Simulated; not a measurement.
**Stress against strain in MgB$_{2}$**

```xyz
3
Lattice="3.0850 0.0000 0.0000 -1.5425 2.6717 0.0000 0.0000 0.0000 3.5230" Properties=species:S:1:pos:R:3 pbc="T T T"
Mg    0.0000    0.0000    0.0000
B     0.0000    1.7811    1.7615
B     1.5425    0.8906    1.7615
```

Atoms are numbered in the order listed.

The geometry is COD entry 1000026, unchecked; take it as a test cell.

Method: DFT, LDA, all-electron LAPW, scalar-relativistic.

The runs use a Γ-centred 12×12×9 k mesh, Fermi–Dirac smearing of 0.05 eV, basis error target 0.5 meV/atom, no spin polarisation.

The strain is applied along the Cartesian axes of the cell as listed (γ is the engineering shear, twice εxy = εyz = εzx). Fractional coordinates are held (clamped ions).

σ is the change of stress from the unstrained cell, whose pressure is -7.60 GPa (positive in compression); in σ tension is positive, so slopes are stress–strain coefficients at that pressure. In a metal the k mesh adds noise.

Only quantities that a quadratic follows smoothly over the whole series are listed; rougher ones are left out.

```tsv
γ	σxy (GPa)	σyz (GPa)
-0.0300	-5.86	-2.24
-0.0100	-1.96	-0.74
0.0000	0.00	0.00
0.0100	1.94	0.72
0.0200	3.84	1.42
0.0300	5.66	2.07
```

Question: Fit the series and read off the stiffness at zero strain.

Answer: Least-squares fits y = p0 + p1 x + p2 x² to the rows give σxy (GPa): p1 = 193, p2 = -110; σyz (GPa): p1 = 72.1, p2 = -94.

Question: One run, at γ = -0.0200, is withheld. Predict its row.

Answer: The fits give -3.89, -1.48; the run gave -3.93, -1.50.

Time and hardware: 7 timed runs behind this (inputs of 3 atoms) took 14 to 62 s of wall time each (median 60 s), on one thread of Intel Xeon Platinum 8488C (Sapphire Rapids). Launch command: `dft run input.yaml --threads 1 --pin off --max-ram 6144MiB --backend cpu --events-out ev --progress --plain --runs-dir out`. The hosts were shared, and the program was a development build.
